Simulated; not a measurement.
# Profile along the Cd–Te line in CdTe (wurtzite)

CdTe (wurtzite)

```
CELL_PARAMETERS angstrom
      4.52397     0.00000     0.00000
     -2.26198     3.91787     0.00000
      0.00000     0.00000     7.42771
ATOMIC_POSITIONS crystal
  Cd 0.33333 0.66667 0.50044
  Cd 0.66667 0.33333 0.00044
  Te 0.66667 0.33333 0.37456
  Te 0.33333 0.66667 0.87456
```

Fields along a shortest Cd–Te line of a (1 -1 0 0) plane (2.78 Å), from Cd to Te, interpolated on the slice's grid (step about 0.3 Å). Level of theory: LDA (plane waves to 420 eV, PAW, scalar-relativistic). k mesh 9×9×5. These are valence fields of a PAW run, semicore shells included where kept as valence: close to a nucleus they are smooth pseudo fields. CdTe was relaxed with its symmetry unable to fall. Spin-orbit coupling is left out, though Te is heavy. The relaxation of CdTe began in Cmc2_1 and ended in this group. This structure of CdTe comes from the Materials Project and wasn't matched to a measured cell, so whether it has been observed is unchecked; the measured ambient cells at hand have space group No. 216.

```tsv
distance from Cd (Å)	valence electron density (e/Å³)	electron localisation function
0.00	26.57	x
0.28	19.20	x
0.56	7.21	0.54
0.83	1.53	0.32
1.11	0.44	0.19
1.39	0.37	0.46
1.67	0.52	0.65
1.95	1.12	0.47
2.22	4.80	0.19
2.50	13.18	x
2.78	16.50	x
```

x: too close to a nucleus for the ELF to mean much.

Density on the Cd–Te line (2.78 Å) at its density minimum, 1.3 Å from Cd: 0.35 e/Å³. ELF at that point: 0.37. ELF maximum in the middle third of the Cd–Te line: 0.65, 1.7 Å from Cd.
